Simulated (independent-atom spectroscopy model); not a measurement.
X-ray reflectivity of Cr / BaTiO₃ / AlN / MgO

Calculated: specular X-ray reflectivity by Parratt recursion with Névot-Croce roughness and Henke factors; no beam divergence or background; θ is the grazing angle of incidence, not 2θ. Photon energy 10000 eV; layers from the top.

```tsv
layer	density (g/cm³)	thickness (nm)	roughness of its top (nm)
Cr	6.11	6.2	0.7
BaTiO₃	5.26	2.65	0.35
AlN	3.25	39.5	0.5
MgO	3.58	substrate	0.32
```

(θ (°), log₁₀ R): (0.070, -0.02), (0.090, -0.02), (0.110, -0.03), (0.130, -0.03), (0.150, -0.04), (0.170, -0.05), (0.190, -0.07), (0.210, -0.11), (0.230, -0.26), (0.250, -0.33), (0.270, -0.46), (0.290, -0.58), (0.310, -0.66), (0.330, -0.85), (0.350, -0.98), (0.370, -1.10), (0.390, -1.33), (0.410, -1.52), (0.430, -1.65), (0.450, -1.91), (0.470, -2.16), (0.490, -2.25), (0.510, -2.47), (0.530, -2.69), (0.550, -2.62), (0.570, -2.67), (0.590, -2.80), (0.610, -2.73), (0.630, -2.71), (0.650, -2.84), (0.670, -2.90), (0.690, -2.87), (0.710, -2.98), (0.730, -3.17), (0.750, -3.19), (0.770, -3.23), (0.790, -3.44), (0.810, -3.56), (0.830, -3.49), (0.850, -3.59), (0.870, -3.73), (0.890, -3.63), (0.910, -3.58), (0.930, -3.69), (0.950, -3.72), (0.970, -3.63), (0.990, -3.67), (1.010, -3.82), (1.030, -3.85), (1.050, -3.84), (1.070, -3.98), (1.090, -4.22), (1.110, -4.29), (1.130, -4.35), (1.150, -4.69), (1.170, -5.22), (1.190, -5.24), (1.210, -5.60), (1.230, -6.42), (1.250, -5.25)

The reflectivity stays below one half from 0.25° on. Away from its ends the grid shows 7 minima deeper than 0.02 in log₁₀ R, and log₁₀ R is -5.3 at 1.25°. Above the critical angle this step would barely resolve the fastest fringes.
